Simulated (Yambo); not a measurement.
Absorption of Cs2KAlF6 (space group Fm-3m, No. 225) with and without the electron-hole interaction (Yambo, LDA bands; 4×4×4 mesh, 18 valence and 12 conduction bands, static screening with 102 bands and a 3 Ry block, scissor 3.95 eV, Tamm-Dancoff; field along x).

```json
[
 {"E (eV)": "8.08", "Im ε, BSE": "0.08", "Im ε, independent quasiparticles": "0.01"},
 {"E (eV)": "8.18", "Im ε, BSE": "0.10", "Im ε, independent quasiparticles": "0.01"},
 {"E (eV)": "8.28", "Im ε, BSE": "0.11", "Im ε, independent quasiparticles": "0.01"},
 {"E (eV)": "8.38", "Im ε, BSE": "0.13", "Im ε, independent quasiparticles": "0.01"},
 {"E (eV)": "8.48", "Im ε, BSE": "0.16", "Im ε, independent quasiparticles": "0.01"},
 {"E (eV)": "8.58", "Im ε, BSE": "0.19", "Im ε, independent quasiparticles": "0.02"},
 {"E (eV)": "8.68", "Im ε, BSE": "0.24", "Im ε, independent quasiparticles": "0.02"},
 {"E (eV)": "8.78", "Im ε, BSE": "0.31", "Im ε, independent quasiparticles": "0.02"},
 {"E (eV)": "8.88", "Im ε, BSE": "0.41", "Im ε, independent quasiparticles": "0.02"},
 {"E (eV)": "8.98", "Im ε, BSE": "0.59", "Im ε, independent quasiparticles": "0.02"},
 {"E (eV)": "9.08", "Im ε, BSE": "0.91", "Im ε, independent quasiparticles": "0.02"},
 {"E (eV)": "9.18", "Im ε, BSE": "1.56", "Im ε, independent quasiparticles": "0.02"},
 {"E (eV)": "9.28", "Im ε, BSE": "2.95", "Im ε, independent quasiparticles": "0.02"},
 {"E (eV)": "9.38", "Im ε, BSE": "4.90", "Im ε, independent quasiparticles": "0.02"},
 {"E (eV)": "9.48", "Im ε, BSE": "4.15", "Im ε, independent quasiparticles": "0.03"},
 {"E (eV)": "9.58", "Im ε, BSE": "2.30", "Im ε, independent quasiparticles": "0.03"},
 {"E (eV)": "9.68", "Im ε, BSE": "1.37", "Im ε, independent quasiparticles": "0.03"},
 {"E (eV)": "9.78", "Im ε, BSE": "1.01", "Im ε, independent quasiparticles": "0.03"},
 {"E (eV)": "9.88", "Im ε, BSE": "0.98", "Im ε, independent quasiparticles": "0.04"},
 {"E (eV)": "9.98", "Im ε, BSE": "1.15", "Im ε, independent quasiparticles": "0.04"},
 {"E (eV)": "10.08", "Im ε, BSE": "1.30", "Im ε, independent quasiparticles": "0.05"},
 {"E (eV)": "10.18", "Im ε, BSE": "1.52", "Im ε, independent quasiparticles": "0.05"},
 {"E (eV)": "10.28", "Im ε, BSE": "1.32", "Im ε, independent quasiparticles": "0.06"},
 {"E (eV)": "10.38", "Im ε, BSE": "1.10", "Im ε, independent quasiparticles": "0.08"},
 {"E (eV)": "10.48", "Im ε, BSE": "1.10", "Im ε, independent quasiparticles": "0.11"},
 {"E (eV)": "10.58", "Im ε, BSE": "1.12", "Im ε, independent quasiparticles": "0.16"},
 {"E (eV)": "10.68", "Im ε, BSE": "1.25", "Im ε, independent quasiparticles": "0.18"},
 {"E (eV)": "10.78", "Im ε, BSE": "1.41", "Im ε, independent quasiparticles": "0.17"},
 {"E (eV)": "10.88", "Im ε, BSE": "1.85", "Im ε, independent quasiparticles": "0.18"},
 {"E (eV)": "10.98", "Im ε, BSE": "2.30", "Im ε, independent quasiparticles": "0.23"},
 {"E (eV)": "11.09", "Im ε, BSE": "1.79", "Im ε, independent quasiparticles": "0.29"},
 {"E (eV)": "11.19", "Im ε, BSE": "1.22", "Im ε, independent quasiparticles": "0.40"},
 {"E (eV)": "11.29", "Im ε, BSE": "0.84", "Im ε, independent quasiparticles": "0.57"},
 {"E (eV)": "11.39", "Im ε, BSE": "0.69", "Im ε, independent quasiparticles": "0.68"},
 {"E (eV)": "11.49", "Im ε, BSE": "0.67", "Im ε, independent quasiparticles": "0.64"},
 {"E (eV)": "11.59", "Im ε, BSE": "0.78", "Im ε, independent quasiparticles": "0.54"},
 {"E (eV)": "11.69", "Im ε, BSE": "0.89", "Im ε, independent quasiparticles": "0.48"},
 {"E (eV)": "11.79", "Im ε, BSE": "1.11", "Im ε, independent quasiparticles": "0.49"},
 {"E (eV)": "11.89", "Im ε, BSE": "1.20", "Im ε, independent quasiparticles": "0.48"},
 {"E (eV)": "11.99", "Im ε, BSE": "1.24", "Im ε, independent quasiparticles": "0.57"},
 {"E (eV)": "12.09", "Im ε, BSE": "1.06", "Im ε, independent quasiparticles": "0.80"},
 {"E (eV)": "12.19", "Im ε, BSE": "0.89", "Im ε, independent quasiparticles": "0.98"},
 {"E (eV)": "12.29", "Im ε, BSE": "0.82", "Im ε, independent quasiparticles": "0.92"},
 {"E (eV)": "12.39", "Im ε, BSE": "0.80", "Im ε, independent quasiparticles": "0.94"},
 {"E (eV)": "12.49", "Im ε, BSE": "0.88", "Im ε, independent quasiparticles": "1.07"},
 {"E (eV)": "12.59", "Im ε, BSE": "0.82", "Im ε, independent quasiparticles": "1.20"},
 {"E (eV)": "12.69", "Im ε, BSE": "0.82", "Im ε, independent quasiparticles": "1.37"},
 {"E (eV)": "12.79", "Im ε, BSE": "0.76", "Im ε, independent quasiparticles": "1.76"},
 {"E (eV)": "12.89", "Im ε, BSE": "0.79", "Im ε, independent quasiparticles": "2.12"},
 {"E (eV)": "12.99", "Im ε, BSE": "0.73", "Im ε, independent quasiparticles": "2.17"},
 {"E (eV)": "13.09", "Im ε, BSE": "0.62", "Im ε, independent quasiparticles": "2.01"},
 {"E (eV)": "13.19", "Im ε, BSE": "0.64", "Im ε, independent quasiparticles": "1.98"},
 {"E (eV)": "13.29", "Im ε, BSE": "0.60", "Im ε, independent quasiparticles": "2.05"},
 {"E (eV)": "13.39", "Im ε, BSE": "0.61", "Im ε, independent quasiparticles": "2.06"},
 {"E (eV)": "13.49", "Im ε, BSE": "0.60", "Im ε, independent quasiparticles": "2.13"},
 {"E (eV)": "13.59", "Im ε, BSE": "0.57", "Im ε, independent quasiparticles": "2.14"},
 {"E (eV)": "13.69", "Im ε, BSE": "0.65", "Im ε, independent quasiparticles": "2.11"},
 {"E (eV)": "13.79", "Im ε, BSE": "0.60", "Im ε, independent quasiparticles": "2.02"},
 {"E (eV)": "13.89", "Im ε, BSE": "0.60", "Im ε, independent quasiparticles": "1.88"},
 {"E (eV)": "13.99", "Im ε, BSE": "0.58", "Im ε, independent quasiparticles": "1.74"},
 {"E (eV)": "14.09", "Im ε, BSE": "0.48", "Im ε, independent quasiparticles": "1.61"},
 {"E (eV)": "14.20", "Im ε, BSE": "0.47", "Im ε, independent quasiparticles": "1.51"},
 {"E (eV)": "14.30", "Im ε, BSE": "0.41", "Im ε, independent quasiparticles": "1.38"},
 {"E (eV)": "14.40", "Im ε, BSE": "0.40", "Im ε, independent quasiparticles": "1.40"},
 {"E (eV)": "14.50", "Im ε, BSE": "0.41", "Im ε, independent quasiparticles": "1.54"},
 {"E (eV)": "14.60", "Im ε, BSE": "0.36", "Im ε, independent quasiparticles": "1.58"},
 {"E (eV)": "14.70", "Im ε, BSE": "0.37", "Im ε, independent quasiparticles": "1.47"}
]
```

The scissor comes from a G0W0 run whose convergence isn't established. Broadening 0.15 eV. The band window holds all transitions up to 14.7 eV. Fine structure above the onset can come from the mesh.

Geometry of the Materials Project entry, not relaxed at this level; primitive cell a = 6.3945 Å, b = 6.3945 Å, c = 6.3945 Å, α = 60.00°, β = 60.00°, γ = 60.00°.

The structure is a Materials Project entry; no match was found in the copy of COD used, and its stability was not checked.
